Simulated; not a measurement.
Relaxed polymorphs of ZnCu$_{2}$SnS$_{4}$. Computed with r2SCAN (plane waves to 500 eV, PAW, scalar-relativistic). One row is withheld; estimate it from its structure type, its coordination and the trend of the others.

```
structure                                                                     coordination  E − E(first row) (eV/atom)  V (Å³/atom)  gap (eV, no SOC)
----------------------------------------------------------------------------  ------------  --------------------------  -----------  ----------------
I-4, tI16                                                                                –                       0.000        19.83              0.47
Pmm2, oP8                                                                                –                        0.77        26.80              0.00
Pmmm, oP8                                                                                –                        0.82        20.40              0.00
P1, aP8                                                                                  –                       0.168        20.13              0.83
P6mm, hP8                                                                                –                        0.82        24.23              0.00
I-42m, tI16, AFLOW prototype A2BC4D_tI16_121_d_a_i_b (H2_6, as in FeCu2SnS4)             –                         ___          ___               ___
I-4m2, tI16                                                                              –                        0.76        17.73              0.00
```

Problem. Some entries are withheld; supply them.

Solution. 
- I-42m, tI16, AFLOW prototype A2BC4D_tI16_121_d_a_i_b (H2_6, as in FeCu2SnS4), E − E(first row) (eV/atom): 0.003
- I-42m, tI16, AFLOW prototype A2BC4D_tI16_121_d_a_i_b (H2_6, as in FeCu2SnS4), V (Å³/atom): 19.82
- I-42m, tI16, AFLOW prototype A2BC4D_tI16_121_d_a_i_b (H2_6, as in FeCu2SnS4), gap (eV, no SOC): 0.33

The withheld cell: I-42m (No. 121), tI16, AFLOW prototype A2BC4D_tI16_121_d_a_i_b (H2_6, as in FeCu2SnS4); a = b = 5.405 Å, c = 10.852 Å, α = β = γ = 90.00°; Cu 4d (0.000, 0.500, 0.250); Zn 2a (0.000, 0.000, 0.000); S 8i (0.258, 0.258, 0.367); Sn 2b (0.000, 0.000, 0.500). Coordination numbers (neighbours up to the widest gap in distance over summed covalent radii, below 1.35; n+m marks a second, longer set; metal–metal contacts left out).

Probably no minimum, since a slightly shaken restart fell lower: I-4m2, tI16 (by 0.60 eV/atom, to P1). Each run could gain symmetry but not lose that of its start, so entries can be saddle points. From databases, or of a type measured for this composition: I-4, tI16; the others are generated cells (placed on structure types, drawn at random, substituted or restacked) that were not matched to a known phase here. Static energies at zero pressure. No spin polarisation in the result.
